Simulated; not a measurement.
SrCd2P2 in space group P-3m1 (No. 164; Sr on 1a, Cd on 2d, P on 2d) under volume change, the unnamed program at the PBEsol level (PAW), shape and atoms relaxed at each volume.

```
V (Å³/atom)  E − E(relaxed) (meV/atom)  P (GPa)  gap on the k-mesh (eV)
-----------  -------------------------  -------  ----------------------
21.027                               …        …                       …
21.721                            17.4     4.25                    0.99
22.414                             4.1     1.96                    0.89
23.107                             0.0     0.00                    0.78
23.800                               …        …                       …
24.494                            14.1    -3.08                    0.58
25.187                            30.1    -4.29                    0.49
```

Task: Complete the blanks.

Result: 
- 23.800, E − E(relaxed) (meV/atom): 3.7
- 23.800, P (GPa): -1.67
- 23.800, gap on the k-mesh (eV): 0.68
- 21.027, E − E(relaxed) (meV/atom): 41.5
- 21.027, P (GPa): 6.96
- 21.027, gap on the k-mesh (eV): 1.08

Task: What does a third-order Birch–Murnaghan fit give for V₀, B₀ and B′?

Result: V₀ = 23.11 Å³/atom, B₀ = 60.0 GPa, B′ = 4.4.

Task: How does the gap respond to pressure near equilibrium?

Result: dE_g/d ln V ≈ -3.4 eV, so dE_g/dP = −(dE_g/d ln V)/B₀ ≈ 56 meV/GPa (for the gap sampled on this mesh).

The first step of the workflow began from a Materials Project structure, measured or hypothetical; the Crystallography Open Database copy checked does not list it. Whether it is the stable phase at ambient conditions was not checked. The cell was relaxed with PBEsol under the symmetry of its start; its stability against distortions is not shown here. Spin–orbit coupling is left out wherever it is not named.

Potentials: the later of the program's two PAW sets.
